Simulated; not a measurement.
LaGa2:
Space group P6/mmm (No. 191); a = 4.3323 Å, b = 4.3323 Å, c = 4.4595 Å, α = 90.00°, β = 90.00°, γ = 120.00°

```tsv
atom	site	symmetry	x	y	z
La	1a	6/mmm	0.0000	0.0000	0.0000
Ga	2d	-6m2	0.3333	0.6667	0.5000
```

Relaxed at zero pressure with the unnamed program at the PBE level (PAW).

**Question.** The volume is raised by 9 % and shape and atoms relax at that volume. What pressure results, and how do the axes share the change?

**Answer.** -4.6 GPa; a 2.4 %, b 2.4 %, c 4.0 %; the energy rises by 34 meV/atom.

**Question.** Give the new structure.

**Answer.** 
Space group P6/mmm (No. 191); a = 4.4348 Å, b = 4.4348 Å, c = 4.6387 Å, α = 90.00°, β = 90.00°, γ = 120.00°

| atom | site | symmetry | x | y | z |
|---|---|---|---|---|---|
| La | 1a | 6/mmm | 0.0000 | 0.0000 | 0.0000 |
| Ga | 2d | -6m2 | 0.3333 | 0.6667 | 0.5000 |

The phase is kept; no other phase was compared at this pressure.

The first step of the workflow began from a Materials Project structure, measured or hypothetical; the Crystallography Open Database files this formula in space group No. 191, but the cells were not matched. Its standing as an ambient phase is unchecked. The cell was relaxed with PBE under the symmetry of its start; of distortions, only those at the zone centre were tested. Axis ratios of metals converge slowly with the k-mesh, so a and c are less sure than the volume. Scalar-relativistic: spin–orbit coupling is off unless named, which matters more the heavier the elements.

Potentials: the later of the program's two PAW sets.
